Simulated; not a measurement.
# Pd: computed property card

Pd:
```cif
data_Pd
_chemical_formula_sum 'Pd1'
_space_group_name_H-M_alt 'P 1'
_space_group_IT_number 1
_cell_length_a 2.56536
_cell_length_b 2.56536
_cell_length_c 2.56536
_cell_angle_alpha 90.000
_cell_angle_beta 90.000
_cell_angle_gamma 90.000
loop_
_space_group_symop_operation_xyz
  'x, y, z'
loop_
_atom_site_label
_atom_site_type_symbol
_atom_site_fract_x
_atom_site_fract_y
_atom_site_fract_z
_atom_site_occupancy
Pd1 Pd 0.00000 0.00000 0.00000 1
```

Space group Pm-3m (No. 221), simple cubic; conventional cell a = 2.565 Å, b = 2.565 Å, c = 2.565 Å, α = 90.00°, β = 90.00°, γ = 90.00°.

Method: PBEsol (plane waves, PAW). Geometry: relaxed at this level of theory. Other levels are named where they apply.

### Cell and energy

- Volume per atom = 16.88 Å³
- Density = 10.47 g/cm³

### Electronic structure

- Electronic character: metallic (no gap)
- Density of states at the Fermi level: 1.6 states/eV per atom (mean over ±0.08 eV)
- Gap with spin–orbit coupling: none (metallic)

### Mechanics

* **Bulk modulus (Birch–Murnaghan fit)**: 148 GPa
* **Pressure derivative B′**: 5.2
* **Elastic constants (relaxed ions, GPa)**: C11 = 363, C12 = 41.7, C44 = -17.5
* **Mechanical stability**: unstable (C has a negative eigenvalue)

The cell is a constructed one: a structure type filled with these elements; neither database checked (COD, Materials Project) lists it. It is not the phase usual at ambient conditions (space group No. 225). The cell was relaxed with PBEsol under the symmetry of its start. No spin polarisation was allowed. As this level gives no gap, shear constants depend on the k-mesh and smearing (Fermi–Dirac, 0.1 eV here). Scalar-relativistic: spin–orbit coupling is off unless named, which matters more the heavier the elements.

Potentials: the earlier of the program's two PAW sets. The files were generated under PBE; for other functionals the program regenerates the frozen cores, and for LDA and PBEsol the local potential too.
